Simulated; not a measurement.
## Computed properties of Si2Ni6B

Si$_{2}$Ni$_{6}$B:
```
Si2Ni6B
1.0
    6.05963     0.00000     0.00000
   -3.02981     5.24779     0.00000
    0.00000     0.00000     2.83130
B Si Ni
1 2 6
Direct
  0.00000   0.00000   0.50000
  0.33333   0.66667   0.00000
  0.66667   0.33333   0.00000
  0.61092   0.00000   0.50000
  0.38908   0.38908   0.50000
  0.00000   0.61092   0.50000
  0.24502   0.00000   0.00000
  0.75498   0.75498   0.00000
  0.00000   0.24502   0.00000
```

Space group P-62m (No. 189); conventional cell a = 6.060 Å, b = 6.060 Å, c = 2.831 Å, α = 90.00°, β = 90.00°, γ = 120.00°.

Method: plane-wave PAW r²SCAN. Geometry: relaxed at this level of theory. Other levels are named where they apply.

Cell and energy:

- Volume per atom: 10.00 Å³
- Density: 7.73 g/cm³
- Formation energy from the elements (no fitted shifts): -0.47 eV/atom

Electronic structure:

* **Electronic character**: metallic (no gap)
* **Density of states at the Fermi level**: 0.42 states/eV per atom (mean over ±0.08 eV)

Magnetism:

- Magnetic order = non-magnetic (starting moments vanished)

Mechanics:

* **Bulk modulus (Birch–Murnaghan fit)**: 230 GPa
* **Pressure derivative B′**: 4.5

Charges:

- Bader charges = B -0.24, Si +0.45, Ni -0.14 to -0.08 e

The workflow started from an entry of the Crystallography Open Database (COD). Its standing as an ambient phase is unchecked. Symmetry was held in the r²SCAN relaxation; its stability against distortions is not shown here. The workflow began spin-polarised and lost its moments. The references are the lowest solids computed at this level, not always the standard phases.

Potentials: the later of the program's two PAW sets.
